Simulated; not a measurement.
A starting guess for In₂W:

```xyz
6
Lattice="0.0000 4.6672 5.1371 2.7519 0.0000 5.1371 2.7519 4.6672 0.0000" Properties=species:S:1:pos:R:3 pbc="T T T"
In     1.3760     0.7380     2.5686
In     1.3760     3.9292     2.5686
In     2.7519     1.5956     5.1371
In     2.7519     7.7388     5.1371
W      4.1279     7.0008     7.7057
W      2.7519     4.6672     5.1371
```

Question: What pressure and largest force component does r²SCAN (plane waves, PAW) find here?

Answer: -13.0 GPa and 0.10 eV/Å.

Question: Cell and atoms are relaxed under the start's symmetry. What changes?

Answer: The volume shrinks by 11.6 % and the energy changes by -140 meV/atom; space group Fddd. Structure at the end of this first relaxation, on an 8×8×8 k-mesh:
```xyz
6
Lattice="0.0000 4.5226 4.7738 2.7015 0.0000 4.7738 2.7015 4.5226 0.0000" Properties=species:S:1:pos:R:3 pbc="T T T"
In     1.3508     0.7043     2.3869
In     1.3508     3.8183     2.3869
In     2.7015     1.5570     4.7738
In     2.7015     7.4883     4.7738
W      4.0523     6.7840     7.1607
W      2.7015     4.5226     4.7738
```

The compound is hypothetical: In and W were put on the sites of the RuAl₂ structure type, and neither database checked (COD, Materials Project) lists it. The cell was relaxed with r²SCAN under the symmetry of its start; its stability against distortions is not shown here. No spin polarisation was allowed. Its formation energy is positive at this level, so it is unstable against decomposition into the elements. Scalar-relativistic: spin–orbit coupling is off unless named, which matters more the heavier the elements.

Potentials: the earlier of the program's two PAW sets. The files were generated under PBE; for other functionals the program regenerates the frozen cores, and for LDA and PBEsol the local potential too.
